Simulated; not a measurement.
One crystal and one scan (scan of one atom of the cell) at two levels, PBE (plane waves to 420 eV, PAW, scalar-relativistic) and r2SCAN (plane waves to 500 eV, PAW, scalar-relativistic), each from its own relaxed cell, both on a 16 × 16 × 16 k mesh.

The crystal is NbP (NbAs type, space group I4_1md); one Nb atom of a 4-atom cell moves by s along Cartesian x, with its periodic images.

Energies are smeared free energies. NbP is run without spin polarisation. NbP was placed on the NbAs prototype, the structure in which this Weyl semimetal is known; spin-orbit coupling is left out. NbP was relaxed with its symmetry unable to fall. With partly filled bands, energies and forces of such displacements shift with the k mesh and the smearing. Both scans cover s from -0.250 to 0.250 Å.

```csv
quantity,run 1,run 2
Lattice constant a (Å),3.340,3.347
Lattice constant c (Å),11.45,11.43
Relaxed volume (Å³/atom),15.96,16.00
Force along the line at s = -0.250 Å (eV/Å),3.697,3.681
Force constant k = d²E/ds² at s = 0 (finite differences) (eV/Å²),14.34,14.41
```

Which run is which level?

Run 2 is PBE, run 1 is r2SCAN. The clue is slight: PBE gives the larger lattice constant a and the larger volume, as it often does against r2SCAN, but the smaller c. They agree on: force along the line at s = -0.250 Å (within 1.5 %); force constant k = d²E/ds² at s = 0 (within 1.5 %). (PBE) At this level the bands of NbP touch or barely overlap. (r2SCAN) At this level the bands of NbP touch or barely overlap. Both give the same symmetry of the curve: even: the same for both signs.

(A displaced cell: forces are minus the slopes of the energy, force constants its curvatures, and phonons follow from these.)
